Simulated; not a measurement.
CsCl:
```
CsCl
1.0
    0.00000     3.44909     3.44909
    3.44909     0.00000     3.44909
    3.44909     3.44909     0.00000
Cs Cl
1 1
Cartesian
  0.00000   0.00000   0.00000
  3.44909   3.44909   3.44909
```

Relaxed with PBEsol.

Give the optical modes at the zone centre with their infrared activity from DFPT, PBEsol (plane waves, PAW).

Transverse frequencies, without the LO–TO term; a row sums one degenerate level.

```tsv
ω (cm⁻¹)	degeneracy	IR ((D/Å)²/amu)	activity	symmetry
97	3	3.91	IR	T1u
```

How high does the top mode go among those that the LO–TO term moves?

152 cm⁻¹ for q along x.

Space group Fm-3m (rock salt). The workflow started from a Materials Project entry (that database holds measured and hypothetical structures alike); the Crystallography Open Database files this formula in space group No. 225, but the cells were not matched. It is not the phase usual at ambient conditions (space group No. 221). Symmetry was held in the PBEsol relaxation; phonons on a q-mesh show no instability. Spin–orbit coupling is left out wherever it is not named.

Potentials: the later of the program's two PAW sets.
